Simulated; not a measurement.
Input file for the program:

Input:
```yaml
crystal:
  lattice:
    - [3.1767767982, 0.0, 0.0]
    - [-1.5883883991, 2.7511694094, 0.0]
    - [0.0, 0.0, 13.2658389803]
  atoms:
    - { symbol: In, position: [0.3333333333, 0.6666666667, 0.75] }
    - { symbol: In, position: [0.6666666667, 0.3333333333, 0.25] }
    - { symbol: Mo, position: [0.3333333333, 0.6666666667, 0.0756676047] }
    - { symbol: Mo, position: [0.6666666667, 0.3333333333, 0.5756676047] }
    - { symbol: Mo, position: [0.6666666667, 0.3333333333, 0.9243323953] }
    - { symbol: Mo, position: [0.3333333333, 0.6666666667, 0.4243323953] }
    - { symbol: N, position: [0.0, 0.0, 0.0] }
    - { symbol: N, position: [0.0, 0.0, 0.5] }
kpoints:
  mp_grid: { grid: [11, 11, 3] }
  band_path:
    path:
      - [[0.0, 0.0, 0.0], [0.5, 0.0, 0.0], [0.3333333333, 0.3333333333, 0.0], [0.0, 0.0, 0.0], [0.0, 0.0, 0.5], [0.5, 0.0, 0.5], [0.3333333333, 0.3333333333, 0.5], [0.0, 0.0, 0.5]]  # Γ-M-K-Γ-A-L-H-A
      - [[0.5, 0.0, 0.5], [0.5, 0.0, 0.0]]  # L-M
      - [[0.3333333333, 0.3333333333, 0.5], [0.3333333333, 0.3333333333, 0.0]]  # H-K
    npoints: 8
basis: { xc_grid: 2 }
hamiltonian:
  xc: pbesol
  pseudopotentials: { paw: { folder: ./paw }, kind: paw_fr }
magnetization: { noncollinear: true, spin_orbit: true }
scf:
  n_extra_bands: 16
  convergence: { dr2_threshold: 0.0000000001 }
  occupations: { method: gaussian, width: 0.05 }
output: { eigenvalues: true }
```

Output (shortened):

```
Pseudopotential: In, paw, valence charge 13
Pseudopotential: Mo, paw, valence charge 14
Pseudopotential: N, paw, valence charge 5
Functional definition: PBEsol
non-collinear run that drives no moment, with spin-orbit …
Crystal: 8 atoms, lattice volume = 115.941 Å³
Basis set: ecut = 420 eV, 2265 PW (Γ), exchange–correlation on 48×48×180 points (8 copies of the dense FFT grid, shifted against one another)
Bands: 108, of which v1, the nominal top of the filled ones, is band 92 counted from 1 (91 counted from 0)
Symmetry: 24 space group operations + 24 with time reversal
k-points: 32 of 363
Projection manifold: j_resolved (fully-relativistic pseudo-atomic orbitals)
SCF iter   1: F=—  HF=-31417.871088 eV  |F-HF|=—  |Δ(HF+E_count)|=         —  Δρ=1.24e-1  dr2=6.40e1  dr2_m=0.00e0 (ungated)  ethr=3.10e-3  |M|=0.00e0 ∫|m|=0.00e0 μB  |m|>n=0.0e0 m-floor=0.0e0 τ_xc=0.0e0  β_m=0.30  ⟨swp⟩=6.1  Hψ=7569  notcnv=0  defer=2
preconditioner: auto → Kerker (q_TF=auto, 2.625 Å⁻¹)
spin=Noncollinear: Kerker preconditioning applied to the charge; magnetization (m_x, m_y, m_z) channels mix plain (no charge-response kernel on spin).
SCF iter   2: F=—  HF=-31412.047074 eV  |F-HF|=—  |Δ(HF+E_count)|=    5.82e0  Δρ=7.83e-2  dr2=3.06e1  dr2_m=0.00e0 (ungated)  ethr=3.10e-3  |M|=0.00e0 ∫|m|=0.00e0 μB  |m|>n=0.0e0 m-floor=0.0e0 τ_xc=0.0e0  β_m=0.54  ⟨swp⟩=2.9  Hψ=2865  notcnv=0  defer=312
SCF iter   3: F=—  HF=-31407.533344 eV  |F-HF|=—  |Δ(HF+E_count)|=    4.51e0  Δρ=1.66e-2  dr2=1.42e0  dr2_m=0.00e0 (ungated)  ethr=3.10e-3  |M|=0.00e0 ∫|m|=0.00e0 μB  |m|>n=0.0e0 m-floor=0.0e0 τ_xc=0.0e0  β_m=0.61  ⟨swp⟩=3.4  Hψ=3654  notcnv=0  defer=292
SCF iter   4: F=—  HF=-31407.345640 eV  |F-HF|=—  |Δ(HF+E_count)|=   1.88e-1  Δρ=7.66e-3  dr2=2.05e-1  dr2_m=0.00e0 (ungated)  ethr=1.54e-3  |M|=0.00e0 ∫|m|=0.00e0 μB  |m|>n=0.0e0 m-floor=0.0e0 τ_xc=0.0e0  β_m=0.75  ⟨swp⟩=2.5  Hψ=2288  notcnv=0  defer=256
SCF iter   5: F=—  HF=-31407.301409 eV  |F-HF|=—  |Δ(HF+E_count)|=   4.42e-2  Δρ=2.12e-3  dr2=7.36e-3  dr2_m=0.00e0 (ungated)  ethr=2.22e-4  |M|=0.00e0 ∫|m|=0.00e0 μB  |m|>n=0.0e0 m-floor=0.0e0 τ_xc=0.0e0  β_m=0.88  ⟨swp⟩=2.3  Hψ=2334  notcnv=0  defer=256
SCF iter   6: F=—  HF=-31407.300825 eV  |F-HF|=—  |Δ(HF+E_count)|=   5.83e-4  Δρ=5.04e-4  dr2=4.27e-4  dr2_m=0.00e0 (ungated)  ethr=7.99e-6  |M|=0.00e0 ∫|m|=0.00e0 μB  |m|>n=0.0e0 m-floor=0.0e0 τ_xc=0.0e0  β_m=0.90  ⟨swp⟩=2.0  Hψ=2126  notcnv=0  defer=256
SCF iter   7: F=—  HF=-31407.300706 eV  |F-HF|=—  |Δ(HF+E_count)|=   1.19e-4  Δρ=1.32e-4  dr2=2.80e-5  dr2_m=0.00e0 (ungated)  ethr=4.64e-7  |M|=0.00e0 ∫|m|=0.00e0 μB  |m|>n=0.0e0 m-floor=0.0e0 τ_xc=0.0e0  β_m=0.93  ⟨swp⟩=2.0  Hψ=2508  notcnv=0  defer=256
SCF iter   8: F=—  HF=-31407.300711 eV  |F-HF|=—  |Δ(HF+E_count)|=   5.15e-6  Δρ=5.03e-5  dr2=3.08e-6  dr2_m=0.00e0 (ungated)  ethr=3.04e-8  |M|=0.00e0 ∫|m|=0.00e0 μB  |m|>n=0.0e0 m-floor=0.0e0 τ_xc=0.0e0  β_m=0.96  ⟨swp⟩=2.0  Hψ=2535  notcnv=0  defer=256
SCF iter  12: F=-31407.300582 eV  HF=-31407.300582 eV  |F-HF|=2.18e-11  |Δ(HF+E_count)|=  4.58e-10  Δρ=2.82e-7  dr2=8.44e-11  dr2_m=0.00e0 (ungated)  ethr=1.00e-12  |M|=0.00e0 ∫|m|=0.00e0 μB  |m|>n=0.0e0 m-floor=0.0e0 τ_xc=0.0e0  ⟨swp⟩=9.3  Hψ=6326  notcnv=0
SCF 1 converged in 12 iterations: F = -31407.300582 eV  dr2 = 8.44e-11
NSCF: frozen V_eff on 75 k-points
SCF converged after 12 iterations
Magnetization: |M| = 0.0000 μB,  M = (+0.0000, +0.0000, +0.0000) μB
Absolute magnetization: 0.0000 μB (∫|m|)
  site 0: m = (+0.0000, +0.0000, +0.0000) μB, |m| = 0.0000 μB  (R = 1.22 Å)
  site 1: m = (+0.0000, +0.0000, +0.0000) μB, |m| = 0.0000 μB  (R = 1.22 Å)
  site 2: m = (+0.0000, +0.0000, +0.0000) μB, |m| = 0.0000 μB  (R = 0.86 Å)
  site 3: m = (+0.0000, +0.0000, +0.0000) μB, |m| = 0.0000 μB  (R = 0.86 Å)
  site 4: m = (+0.0000, +0.0000, +0.0000) μB, |m| = 0.0000 μB  (R = 0.86 Å)
  site 5: m = (+0.0000, +0.0000, +0.0000) μB, |m| = 0.0000 μB  (R = 0.86 Å)
  site 6: m = (+0.0000, +0.0000, +0.0000) μB, |m| = 0.0000 μB  (R = 0.86 Å)
  site 7: m = (+0.0000, +0.0000, +0.0000) μB, |m| = 0.0000 μB  (R = 0.86 Å)
Free energy (F): -31407.300582 eV
Harris-Foulkes:  -31407.300582 eV  (|F-HF|=2.18e-11)
Internal energy: -31407.290129 eV  (E = F + TS)
E sigma→0 (E₀):  -31407.295355 eV
Entropy (-TS):   -0.010453 eV (-1.307 meV/atom)
Fermi energy:    17.708419 eV
--- Per-component energies (eV) ---
  E_band       = -218.837052
  E_kinetic    = 2393.781293
  E_local      = -5992.493005  (includes V_loc(G=0)·N_el)
  E_nonlocal   = 1332.246972
  E_hartree    = 2248.238971
  E_xc         = -1104.330977
  E_vxc        = -1209.347560  (∫ρ·V_xc dr)
  E_paw        = -21148.762302  (= ΣΔE_a)
  E_vpaw       = -1239.505149  (= ΣTr[D̂ρ^β])
  E_aug_tail   = 0.002196  (compensation charges beyond the density's cutoff)
  E_ewald      = -9137.348594
  E_core_change = 1.375316  (= ΣΔE_core)
  E_smearing   = -0.010453  (= −TS)
  E_closure    = 0.000000  (closes the sum)
  Σ components = -31407.300582   (vs F -31407.300582, Δ=0.00e0)
  [band-id]    e_kinetic+e_local+e_nonlocal+2·e_hartree+e_vxc+e_vpaw+e_augmentation_tail = -218.837311   (vs E_band -218.837052, Δ=-2.59e-4)
--- Band table (eV; the first three rows and the last of 32) ---
  k-point 0: bands = ["-43.7230", "-43.7230", "-43.7229", "-43.7229", "-43.5276", "-43.5276", "-43.5275", "-43.5275", "-19.6281", "-19.6281", "-19.6271", "-19.6271", "-19.2469", "-19.2469", "-19.2460", "-19.2460", "-17.2972", "-17.2972", "-17.2950", …
  k-point 1: bands = ["-43.7230", "-43.7230", "-43.7229", "-43.7229", "-43.5275", "-43.5275", "-43.5275", "-43.5275", "-19.6279", "-19.6279", "-19.6273", "-19.6273", "-19.2466", "-19.2466", "-19.2462", "-19.2462", "-17.2967", "-17.2967", "-17.2956", …
  k-point 2: bands = ["-43.7162", "-43.7162", "-43.7161", "-43.7161", "-43.5278", "-43.5278", "-43.5277", "-43.5277", "-19.6312", "-19.6312", "-19.6303", "-19.6303", "-19.2674", "-19.2674", "-19.2667", "-19.2667", "-17.2982", "-17.2982", "-17.2962", …
  k-point 31: bands = ["-43.5888", "-43.5888", "-43.5888", "-43.5888", "-43.5687", "-43.5687", "-43.5687", "-43.5687", "-19.6251", "-19.6251", "-19.6248", "-19.6248", "-19.5891", "-19.5891", "-19.5888", "-19.5888", "-17.4332", "-17.4332", "-17.4328", …
```

Cost: very roughly 2.6 core-minutes on shared cores.

Space group P6_3/mmc. The start of the workflow was typed in or built on a structure type; neither database checked (COD, Materials Project) lists it. Whether it is the stable phase at ambient conditions was not checked. The cell was relaxed with PBEsol under the symmetry of its start. At this level the phase is mechanically unstable. No spin polarisation was allowed.

Potentials: the earlier of the program's two PAW sets. The files were generated under PBE; for other functionals the program regenerates the frozen cores, and for LDA and PBEsol the local potential too.

The program is a plane-wave DFT code.
